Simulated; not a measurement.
The relaxed structure here is a generated cell of AlN: the first start was made by placing the elements on the sites of a structure type, and the end was not matched to a known phase here, so it may be hypothetical. Known forms of AlN include space group No. 186, 216.

A relaxed structure of AlN. Space group P-3m1 (No. 164). Method: r2SCAN (plane waves to 500 eV, PAW, scalar-relativistic).

Space group P-3m1 (No. 164); a = b = 2.8327 Å, c = 6.8797 Å, α = β = 90.00°, γ = 120.00°

```tsv
atom	site	symmetry	x	y	z
N	2d	3m.	0.3333	0.6667	0.0385
Al	2d	3m.	0.3333	0.6667	0.3285
```

| Quantity | Result |
|---|---|
| Volume per atom | 11.95 Å³ |
| Band gap | zero (metallic) |
| Density of states at the Fermi level | about 0.29 states/eV/atom (0.05 eV Fermi–Dirac broadening, 19×19×7 k-mesh) |
| Shortest distances | N–N 1.72 Å; Al–N 2.00 Å; Al–Al 2.83 Å |
| k-mesh | 19×19×7 |

Band energies at high-symmetry points (eV from the Fermi level; labels of this space group; no spin-orbit coupling), from −5 eV up to 1.6 eV:

| point | energies |
|---|---|
| Γ | -3.62 -2.54 1.39 1.39 |
| M | -4.50 -4.37 -1.21 -0.11 |
| K | -2.46 -2.46 -2.34 -0.54 |
| A | -3.81 -1.16 1.39 1.39 |
| L | -3.87 -3.80 -1.98 0.14 0.41 |
| H | -2.73 -2.09 -2.09 0.72 |

No spin polarisation in the result.

The run could not lose the symmetry of its start: the end is stationary, and may be a saddle point rather than a minimum.

It was reached from a disturbed copy of a P6₃mc (No. 186) cell (wurtzite type), against which it lies +2.76 eV/atom.
